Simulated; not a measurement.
YSF:
```xyz
6
Lattice="3.7880 0.0000 0.0000 0.0000 3.7880 0.0000 0.0000 0.0000 6.8696" Properties=species:S:1:pos:R:3 pbc="T T T"
Y      0.0000     1.8940     1.5701
Y      1.8940     0.0000     5.2995
S      0.0000     1.8940     4.4204
S      1.8940     0.0000     2.4493
F      0.0000     0.0000     0.0000
F      1.8940     1.8940     0.0000
```

Relaxed with PBE. Special points in fractions of this cell's reciprocal vectors: Γ (0.000, 0.000, 0.000); X (0.000, 0.500, 0.000); M (0.500, 0.500, 0.000); Z (0.000, 0.000, 0.500); R (0.000, 0.500, 0.500); A (0.500, 0.500, 0.500).

Task: List the band energies nearest the valence-band maximum at these points for DFT-PBE with PAW potentials.

Result: In eV from the valence-band maximum; about four levels below and three above (degenerate sets whole), none deeper than 8.9 eV; points with the same levels are listed once.

```
k                          below                above
-  -----------------------------  -------------------
Γ    -1.67 -1.67 -0.27 0.00 0.00       1.33 3.01 3.72
X        -1.64 -1.64 -1.08 -1.08  3.70 3.70 4.57 4.57
M        -1.71 -1.71 -1.21 -1.21  4.75 4.75 4.97 4.97
Z  -1.58 -1.58 -1.03 -0.06 -0.06       1.90 2.28 3.92
R        -1.58 -1.58 -0.83 -0.83  4.01 4.01 4.33 4.33
A        -1.50 -1.50 -1.26 -1.26  4.78 4.78 5.32 5.32
```

Space group P4/nmm. The workflow started from a Materials Project entry (that database holds measured and hypothetical structures alike); the Crystallography Open Database copy checked does not list it. COD files the formula under space group No. 194, so this cell is another polymorph or a model. Its standing as an ambient phase is unchecked. The cell was relaxed with PBE under the symmetry of its start; whether a distortion lowers the energy is not shown. The run is not spin-polarised. Scalar-relativistic: spin–orbit coupling is off unless named, which matters more the heavier the elements.

Potentials: the later of the program's two PAW sets.
